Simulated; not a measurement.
ZnSnO3 (space group R-3)

```
ZnSnO3
1.0
    2.62801     1.51728     4.61163
   -2.62801     1.51728     4.61163
    0.00000    -3.03457     4.61163
Zn Sn O
2 2 6
Cartesian
  0.00000   0.00000   5.04301
  0.00000   0.00000   8.79187
  0.00000   0.00000   2.05294
  0.00000   0.00000  11.78194
 -1.04452  -1.53960   5.77591
  1.04452   1.53960   8.05896
  1.85560  -0.13478   5.77591
 -1.85560   0.13478   8.05896
 -0.81107   1.67438   5.77591
  0.81107  -1.67438   8.05896
```

The numbers are results of LDA (plane waves to 420 eV, PAW, scalar-relativistic), not measurements. Harmonic phonons by density-functional perturbation theory on a 6×6×6 k mesh, in cm⁻¹; i marks imaginary ones, q is in fractions of the reciprocal vectors of the cell shown, and the three acoustic modes at Γ are left out. The non-analytic (LO-TO) term is not included, so polar modes at Γ have their transverse values. This structure of ZnSnO3 comes from the Materials Project and wasn't matched to a measured cell, so whether it has been observed is unchecked. ZnSnO3 was relaxed with its symmetry unable to fall.

Q: Does any mode at Γ come out imaginary?

A: No imaginary mode at these points (lowest 121 cm⁻¹ at Γ); other wave vectors were not tested.

Q: List the wavenumbers at Γ, with degeneracies.

A: 
| q | wavenumbers (cm⁻¹) |
|---|---|
| Γ | 121, 169, 171 (×2), 177.2 (×2), 177.3, 234 (×2), 289 (×2), 302 (×2), 325, 383, 424 (×2), 458 (×2), 501, 517 (×2), 535, 584, 618 (×2), 626 |
